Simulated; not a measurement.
KLaS₂ in space group R-3m (No. 166; S on 6c, La on 3b, K on 3a), plane-wave PAW PBE. The conduction-band minimum lies at F, with 3 equivalent valleys. Second derivatives d²E/dk² of the lowest band at one valley (eV·Å²), along Cartesian directions:

| direction | d²E/dk² |
|---|---|
| [100] | 8.385 |
| [010] | 11.79 |
| [001] | 10.43 |
| [110] | 7.136 |
| [101] | 5.563 |
| [011] | 8.894 |

Find the principal effective masses, the density-of-states mass and the conductivity mass.

Off-diagonal terms follow from H_xy = H[110] − (H_xx + H_yy)/2, and m*/mₑ = 7.620 eV·Å² over each eigenvalue: 0.56, 0.57, 2.0. One valley's DOS mass (m₁m₂m₃)^(1/3) = 0.87, conductivity mass 3/(Σ 1/mᵢ) = 0.75 mₑ.

What effective density of states Nc follows at 300 K for parabolic valleys?

Nc = 2.509e19 × 3 × (0.87)^(3/2) ≈ 6.1e19 cm⁻³.

The workflow started from an entry of the Crystallography Open Database (COD, 300 K). Whether it is the stable phase at ambient conditions was not checked. The cell was relaxed with PBE under the symmetry of its start; its stability against distortions is not shown here. Spin–orbit coupling is left out wherever it is not named.

Potentials: the later of the program's two PAW sets.

Edges and masses are those of Kohn–Sham bands, whose gap is no quasiparticle gap.
